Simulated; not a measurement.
According to PBE (plane waves, PAW), SnS in the rock salt structure (Fm-3m) relaxes to a = 5.844 Å. Sn has 6 nearest neighbours from 2.92 Å (octahedral); S has 6 nearest neighbours from 2.92 Å (octahedral). Its formation energy from the elements is -0.41 eV/atom, with no fitted shifts.

Electronic character: no gap, with almost no states at the Fermi level (zero-gap or semimetallic). Gap from PBE with spin–orbit coupling: about 0.26 eV on the mesh and path.

The bulk modulus is 53.8 GPa.

The start of the workflow was typed in or built on a structure type; the Crystallography Open Database files this formula in space group No. 225, but the cells were not matched. It is not the phase usual at ambient conditions (space group No. 62). The cell keeps a stress of up to 0.2 GPa. The cell was relaxed with PBE under the symmetry of its start; whether a distortion lowers the energy is not shown. The volume moved by 17 % from the start of the relaxation. The references are the lowest solids computed at this level, not always the standard phases. Scalar-relativistic: spin–orbit coupling is off unless named, which matters more the heavier the elements.

Potentials: the earlier of the program's two PAW sets.
